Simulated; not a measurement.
VPO₅ — 17O NMR of the central transition

Cell: a computed structure from the Materials Project (it need not be an observed phase).

Space group C2/c (No. 15); a = 6.6365, b = 8.0908, c = 6.9950 Å, β = 115.34°.

```
site  Wyckoff  site symmetry       x       y       z
   V       4a             -1  0.0000  0.0000  0.5000
   P       4e              2  0.5000  0.8278  0.7500
  O5       8f              1  0.4174  0.7186  0.8843
  O9       8f              1  0.3087  0.9395  0.6012
 O13       4e              2  0.5000  0.4367  0.7500
```

One atom of each set is listed; the run and its k-mesh use a cell of 14 atoms with edges of 5.23, 5.23, 7.00 Å.

The numbers come from a DFT calculation (r2SCAN, plane waves and PAW, scalar-relativistic, 500 eV cutoff, Γ-centred 5×5×4 k-points, Fermi–Dirac smearing 0.02 eV).

17O has I = 5/2 and Q = -25.58 mb (Pyykkö 2018); at 21.1 T its Larmor frequency is ν₀ = 121.8 MHz. Only the quadrupole interaction is simulated: positions count from each site's isotropic chemical shift, and J coupling is left out, as are shift anisotropy and dipolar coupling, which fast spinning averages.

Question: Give C_Q, η, the quadrupolar product P_Q = |C_Q|(1 + η²/3)^½, the second-order isotropic shift and the breadth of the pattern (fast magic-angle spinning) for each O site.

Answer: 

| site | first shell | C_Q (MHz) | η | P_Q (MHz) | δ_QIS (ppm) | breadth (kHz) |
| --- | --- | --- | --- | --- | --- | --- |
| O5 | 1 P at 1.55 Å, 1 V at 1.92 Å, angle 132° | -5.81 | 0.28 | 5.88 | -14.0 | 3.90 |
| O9 | 1 P at 1.54 Å, 1 V at 1.92 Å, angle 147° | -6.36 | 0.13 | 6.38 | -16.5 | 4.46 |
| O13 | 2 V at 1.82 Å, angle 147°; also 1 P at 3.16 Å | -0.751 | 0.24 | 0.758 | -0.232 | 0.0643 |

δ_QIS = −(ν_Q²/30ν₀²)[I(I+1) − 3/4](1 + η²/3) × 10⁶ ppm with ν_Q = 3|C_Q|/[2I(2I−1)]; it falls as 1/B₀² in ppm, and the breadth as 1/B₀ in kHz.


At this cell the r2SCAN pressure is -8 GPa, so with r2SCAN the cell would shrink if it were relaxed. The entry's cell may itself be off. The largest force is 0.4 eV/Å, so the atoms aren't at the calculated equilibrium and relaxing them would move these values.

Hardware: 1 thread of Intel Xeon 6975P-C (Granite Rapids) (x86_64; 16 cores open to the job, memory cap 2.5 GiB, no GPU), a shared host with a load of 0.5 a core. Wall time 31 s, CPU time 31 s, peak memory 1 GiB.
